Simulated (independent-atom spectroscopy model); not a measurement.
Ion backscattering of InSnBr₃

Material: InSnBr₃, density 4.004 g/cm³ (from a DFT-relaxed cell). Calculated for a thin film: kinematic factor at the mean atomic weight, Rutherford cross section in the laboratory frame with L'Ecuyer screening, area = atoms × cross section. Energy loss, isotope splitting and nuclear resonances are left out, resolution is ideal, and atoms about as light as the ion give no peak.

Input settings:

```yaml
task: "rbs"
elements: ["In", "Sn", "Br"]
counts: [1, 1, 3]
density: 4.004   # g/cm^3
ion: "He"
ion_energy: 2.0   # MeV
scattering_angle: 165   # deg
```

Conditions: 2 MeV ⁴He ions, scattering angle 165°.

```csv
energy (keV),assignment,relative intensity,kinematic factor,cross section (b/sr)
1642,Br,100.0,0.8211,1.63
1744,In,65.3,0.8719,3.18
1752,Sn,68.0,0.8758,3.31
```

Q: How do the shares of the listed intensity compare with the atomic fractions?

A: Br: 42.9 % of the intensity, 60.0 % of the atoms; Sn: 29.1 % of the intensity, 20.0 % of the atoms; In: 28.0 % of the intensity, 20.0 % of the atoms. The Rutherford cross section grows roughly as Z².
